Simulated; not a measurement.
BaTiO₃ in space group Amm2 (No. 38; Ba on 2a, Ti on 2b, O on 2a, O on 4e) under volume change, PBE (plane waves, PAW), shape and atoms relaxed at each volume.

```csv
V (Å³/atom),E − E(relaxed) (meV/atom),P (GPa)
12.188,___,___
12.590,16.2,7.12
12.992,3.7,3.07
13.394,0.0,0.00
13.795,___,___
14.197,10.6,-3.84
14.599,21.7,-4.94
```

Problem. Fill in the missing entries.

Solution. 
- 13.795, E − E(relaxed) (meV/atom): 2.9
- 13.795, P (GPa): -2.23
- 12.188, E − E(relaxed) (meV/atom): 40.4
- 12.188, P (GPa): 12.41

Problem. What does a third-order Birch–Murnaghan fit give for V₀, B₀ and B′?

Solution. V₀ = 13.40 Å³/atom, B₀ = 87.0 GPa, B′ = 9.1.

This is a known low-temperature phase of the composition, computed here at zero pressure and temperature. The cell was relaxed with PBE under the symmetry of its start; its stability against distortions is not shown here. No spin polarisation was allowed. Scalar-relativistic: spin–orbit coupling is off unless named, which matters more the heavier the elements.

Potentials: the later of the program's two PAW sets.
